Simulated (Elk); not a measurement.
Structure from Materials Project entry mp-1228677 (possibly hypothetical), not relaxed further.

A run on AuCl: DFT, PBE, all-electron APW+lo, Dirac cores, scalar-relativistic bands (Elk 11.2.3 with local patches). The input:

```
tasks
  0
  110
  115

xctype
  20

rgkmax
  8.0

gmaxvr
  16.0

lmaxapw
  10

lmaxo
  7

lmaxi
  3

nrmtscf
  2.0

nempty
  8

epspot
  1e-06

epsengy
  1e-05

maxscl
  6

hmaxvr
  6.0

lradstp
  4

swidth
  0.0005

tforce
  .true.

sppath
  './'

avec
  7.20847159308 -4.24891880012 0.00000000000
  7.20847159308 4.24891880012 0.00000000000
  -6.87516069785 0.00000000000 7.43429830073

atoms
  2
  'Au.in'
  1
  0.896884000000 0.896884000000 0.996126000000   0.000 0.000 0.000
  'Cl.in'
  1
  0.293116000000 0.293116000000 0.943874000000   0.000 0.000 0.000

ngridk
  7 7 6
```

Sphere radii set in the species files: Cl 1.78, Au 2.27 bohr.

Total energy and RMS change of the potential by loop:

| loop | E (Ha) | RMS ΔV (Ha) |
| --- | --- | --- |
| 1 | -19509.837139 | – |
| 2 | -19510.105938 | 2.74e-01 |
| 3 | -19512.166028 | 2.66e-01 |
| 4 | -19510.447598 | 1.20e-01 |
| 5 | -19509.609072 | 3.77e-02 |
| 6 | -19509.463935 | – |

Messages:

```
Warning(rhonorm): total charge density incorrect for s.c. loop 1
 Calculated :    95.82443302
 Required   :    96.00000000
```

Can this result be used?

No. The loop stopped after 6 iterations without meeting its targets: maxscl = 6 allows too few loops, and the change of the potential was still falling.

Timing: the Elk run behind this (2 atoms in its input) lasted 3.7 min of wall time on one thread (processor not recorded).
